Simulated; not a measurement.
LaBi:
```cif
data_Bi4La4
_chemical_formula_sum 'La4 Bi4'
_space_group_name_H-M_alt 'Fm-3m'
_space_group_IT_number 225
_space_group_name_Hall '-F 4 2 3'
_cell_length_a 6.55705
_cell_length_b 6.55705
_cell_length_c 6.55705
_cell_angle_alpha 90.000
_cell_angle_beta 90.000
_cell_angle_gamma 90.000
loop_
_atom_site_label
_atom_site_type_symbol
_atom_site_symmetry_multiplicity
_atom_site_Wyckoff_symbol
_atom_site_fract_x
_atom_site_fract_y
_atom_site_fract_z
_atom_site_occupancy
La1 La 4 b 0.50000 0.50000 0.50000 1
Bi1 Bi 4 a 0.00000 0.00000 0.00000 1
```
(The calculation used a cell of 2 atoms; values per cell refer to that cell.)

Relaxed with PBEsol.

Question: Decompose the optical modes at the zone centre into irreducible representations, and say which are infrared and Raman allowed.

Answer: Point group m-3m: Γ_opt = T1u. Infrared: T1u. Raman: none.

Question: Assign frequencies (DFPT, plane-wave PAW PBEsol).

Answer: T1u 110 cm⁻¹.

The workflow started from a Materials Project entry (that database holds measured and hypothetical structures alike); the Crystallography Open Database files this formula in space group No. 225, but the cells were not matched. Its standing as an ambient phase is unchecked. Symmetry was held in the PBEsol relaxation; of distortions, only those at the zone centre were tested. As this level gives no gap, phonon frequencies hold no LO–TO term and depend on the k-mesh and smearing (Fermi–Dirac, 0.1 eV here). Scalar-relativistic: spin–orbit coupling is off unless named, which matters more the heavier the elements.

Potentials: the later of the program's two PAW sets.
